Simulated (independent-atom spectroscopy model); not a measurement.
Calculated: specular X-ray reflectivity by Parratt recursion with Névot-Croce roughness and Henke factors; no beam divergence or background; θ is the grazing angle of incidence, not 2θ. Photon energy 6930.3 eV (λ = 1.7890 Å).

Problem. A film of HfO₂ lies on SrTiO₃ (density 5.12 g/cm³, roughness 0.39 nm). What thickness, density and surface roughness give this curve?

| θ (°) | log₁₀ R |
| --- | --- |
| 0.09 | -0.01 |
| 0.13 | -0.02 |
| 0.17 | -0.03 |
| 0.21 | -0.04 |
| 0.25 | -0.05 |
| 0.29 | -0.06 |
| 0.33 | -0.08 |
| 0.37 | -0.11 |
| 0.41 | -0.18 |
| 0.45 | -0.46 |
| 0.49 | -0.95 |
| 0.53 | -0.98 |
| 0.57 | -1.43 |
| 0.61 | -1.60 |
| 0.65 | -1.51 |
| 0.69 | -1.73 |
| 0.73 | -2.14 |
| 0.77 | -2.07 |
| 0.81 | -1.98 |
| 0.85 | -2.17 |
| 0.89 | -2.54 |
| 0.93 | -2.54 |
| 0.97 | -2.38 |
| 1.01 | -2.46 |
| 1.05 | -2.77 |
| 1.09 | -2.96 |
| 1.13 | -2.77 |
| 1.17 | -2.71 |
| 1.21 | -2.90 |
| 1.25 | -3.23 |
| 1.29 | -3.19 |
| 1.33 | -3.01 |
| 1.37 | -3.04 |
| 1.41 | -3.29 |
| 1.45 | -3.54 |
| 1.49 | -3.39 |
| 1.53 | -3.26 |
| 1.57 | -3.35 |
| 1.61 | -3.63 |
| 1.65 | -3.76 |
| 1.69 | -3.57 |
| 1.73 | -3.50 |
| 1.77 | -3.63 |
| 1.81 | -3.91 |
| 1.85 | -3.94 |
| 1.89 | -3.76 |
| 1.93 | -3.72 |
| 1.97 | -3.90 |
| 2.01 | -4.15 |
| 2.05 | -4.11 |

Solution. The curve was made with thickness 26 nm, density 8.48 g/cm³ and roughness 0.23 nm. In a fit the fringe spacing fixes the thickness, the fringe contrast, and the critical angle where the film's is the higher one, the density, and the decay at high angle the roughness. Three successive clear minima on this grid, from 1.65° to 2.01°, give λ/(2Δsin θ) ≈ 28 nm without a refraction correction.
